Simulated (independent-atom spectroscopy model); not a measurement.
## X-ray fluorescence of KNaThF₆

Material: KNaThF₆, density 5.062 g/cm³ (from a DFT-relaxed cell). Calculated with the Sherman equation for a thick sample under monochromatic light: primary fluorescence only, ideal detector. Only a fixed set of main lines is modelled (Kα, Kβ; from Sc Lℓ, Lη, Lα, Lβ1-4,6,15, Lγ1-3; from Gd Mα and Mβ, which are rough), and Siegbahn partners within 80 eV are merged at their weighted mean. Lines under 1 keV or 0.3 % are left out.

Conditions: 59.54 keV photons, incidence 45°, take-off 45° from the surface.

```tsv
energy (keV)	assignment	relative intensity	depth (μm)
2.996	Th Mα1,2	2.0	2.6
3.147	Th Mβ	1.6	2.9
11.118	Th Lℓ	4.1	16
12.809	Th Lα2	9.8	23
12.968	Th Lα1	88.7	24
14.511	Th Lη	2.2	31
14.970	Th Lβ6	2.1	33
15.619	Th Lβ2,15	31.2	36
15.641	Th Lβ4	14.9	36
16.202	Th Lβ1	100.0	39
16.426	Th Lβ3	7.4	20
18.980	Th Lγ1	15.9	28
19.304	Th Lγ2	3.2	29
19.505	Th Lγ3	3.4	30
```

The depth is the 1/e sampling depth of each line in this geometry.

No peak is listed for K, Na, F: its lines are not excited, lie outside the range or fall under the cut.
